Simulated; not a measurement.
MgS (zinc blende, F-43m) under volume change, PBEsol (plane waves, PAW), scaled uniformly.

| V (Å³/atom) | E − E(relaxed) (meV/atom) | P (GPa) | gap on the k-mesh (eV) |
|---|---|---|---|
| 20.535 | … | … | … |
| 21.212 | … | … | … |
| 21.889 | 3.9 | 1.87 | 3.47 |
| 22.566 | 0.0 | 0.00 | 3.32 |
| 23.243 | 3.5 | -1.60 | 3.18 |
| 23.920 | 13.2 | -2.99 | 3.04 |
| 24.597 | 28.4 | -4.17 | 2.92 |

What belongs in the gaps?


- 20.535, E − E(relaxed) (meV/atom): 38.6
- 20.535, P (GPa): 6.59
- 20.535, gap on the k-mesh (eV): 3.71
- 21.212, E − E(relaxed) (meV/atom): 16.3
- 21.212, P (GPa): 4.05
- 21.212, gap on the k-mesh (eV): 3.63

What does a third-order Birch–Murnaghan fit give for V₀, B₀ and B′?

V₀ = 22.57 Å³/atom, B₀ = 57.7 GPa, B′ = 4.1.

How does the gap respond to pressure, by a straight-line fit over all seven volumes?

dE_g/d ln V ≈ -4.6 eV, so dE_g/dP = −(dE_g/d ln V)/B₀ ≈ 80 meV/GPa (for the gap sampled on this 9×9×9 mesh, which can miss the true band edges). Near equilibrium the response is somewhat steeper: the gap's rise slows abruptly at the smallest volume, most likely because the lowest conduction state on the mesh moves to another k-point there.

A made-up cell: these elements were put on the sites of a structure type; the Crystallography Open Database copy checked does not list it. COD files the formula under space group No. 225, so this cell is another polymorph or a model. Its standing as an ambient phase is unchecked. The PBEsol relaxation kept the symmetry of its start; phonons on a q-mesh show no instability.

Potentials: the later of the program's two PAW sets.
